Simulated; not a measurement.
The relaxed structure here is a generated cell of Hf: the first start was made by placing the elements on the sites of a structure type, and the end was not matched to a known phase here, so it may be hypothetical. Known forms of Hf include space group No. 194.

The end point of a relaxation of Hf. Space group I-43d (No. 220), AFLOW prototype A_cI16_220_c (as in Li). All values below come from PBE (plane waves to 420 eV, PAW, scalar-relativistic).

```xyz
8
Lattice="-3.5595 3.5595 3.5595 3.5595 -3.5595 3.5595 3.5595 3.5595 -3.5595" Properties=species:S:1:pos:R:3 pbc="T T T"
Hf     1.6176     1.6176     1.6176
Hf    -1.6176     1.9419     1.6176
Hf     1.9419     1.6176    -1.6176
Hf     1.6176    -1.6176     1.9419
Hf     3.3974     3.3974     3.3974
Hf     0.1622     3.7217    -0.1622
Hf     3.7217    -0.1622     0.1622
Hf    -0.1622     0.1622     3.7217
```

| Property | Result |
|---|---|
| Volume per atom | 22.55 Å³ |
| Density | 13.14 g/cm³ |
| Band gap | no gap (metallic) |
| Density of states at the Fermi level | about 1.6 states/eV/atom (0.05 eV Fermi–Dirac broadening, 9×9×9 k-mesh) |
| Shortest distances | Hf–Hf 3.08 Å |
| k-mesh | 9×9×9 |

Band energies at high-symmetry points (eV from the Fermi level; labels of this space group; no spin-orbit coupling), from −5 eV up to 3.7 eV:

```tsv
point	energies
Γ	-3.39 -3.39 -3.39 -3.35 -3.35 -3.35 -2.50 -2.50 -0.67 -0.67 -0.46 -0.38 -0.38 -0.38 0.67 0.67 0.67 0.72 1.17 1.17 1.51 1.51 1.51 3.40 3.40 3.40 3.51 3.51 3.51 3.64 3.64
H	-3.52 -3.52 -3.52 -3.52 -3.52 -3.52 -1.17 -1.17 -1.17 -1.17 -1.17 -1.17 0.03 0.03 0.03 0.03 0.03 0.03 1.34 1.34 1.46 1.46 1.46 1.46 1.53 1.53 1.53 1.53 1.53 1.53
N	-2.78 -2.78 -2.47 -2.47 -2.22 -2.22 -1.25 -1.25 -1.03 -1.03 -0.70 -0.70 -0.38 -0.38 0.19 0.19 0.45 0.45 0.79 0.79 1.60 1.60 1.66 1.66 2.75 2.75 3.20 3.20 3.38 3.38 3.62 3.62
P	-4.27 -4.27 -4.27 -4.27 -1.68 -1.68 -1.46 -1.46 -1.46 -1.46 -0.95 -0.95 -0.77 -0.77 -0.77 -0.77 -0.10 -0.10 0.29 0.29 0.29 0.29 0.34 0.34 2.87 2.87 3.07 3.07 3.30 3.30 3.30 3.30
```

No spin polarisation in the result.

The run could not lose the symmetry of its start, so the end can be a saddle point.
